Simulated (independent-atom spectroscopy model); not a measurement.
X-ray reflectivity of LiF / Si

Simulated: specular X-ray reflectivity by Parratt recursion with Névot-Croce roughness and Henke factors; no beam divergence or background; θ is the grazing angle of incidence, not 2θ. Photon energy 8047.8 eV; layers from the top.

```
layer  density (g/cm³)  thickness (nm)  roughness of its top (nm)
  LiF             2.53            2.42                       0.58
   Si             2.33       substrate                       0.35
```

```csv
θ (°),log₁₀ R
0.1,-0.01
0.15,-0.01
0.2,-0.03
0.25,-0.84
0.3,-1.41
0.35,-1.79
0.4,-2.09
0.45,-2.34
0.5,-2.56
0.55,-2.76
0.6,-2.95
0.65,-3.12
0.7,-3.27
0.75,-3.42
0.8,-3.57
0.85,-3.70
0.9,-3.84
0.95,-3.96
1,-4.09
1.05,-4.21
1.1,-4.33
1.15,-4.44
1.2,-4.55
1.25,-4.66
1.3,-4.77
1.35,-4.88
1.4,-4.98
1.45,-5.09
1.5,-5.19
1.55,-5.29
1.6,-5.39
1.65,-5.49
1.7,-5.58
1.75,-5.68
1.8,-5.78
1.85,-5.87
1.9,-5.97
1.95,-6.06
2,-6.16
2.05,-6.26
2.1,-6.36
2.15,-6.46
2.2,-6.56
2.25,-6.66
2.3,-6.77
2.35,-6.87
2.4,-6.98
2.45,-7.09
2.5,-7.21
2.55,-7.32
```

The reflectivity stays below one half from 0.25° on. Away from its ends the grid shows no minima deeper than 0.02 in log₁₀ R, and log₁₀ R is -7.3 at 2.55°.
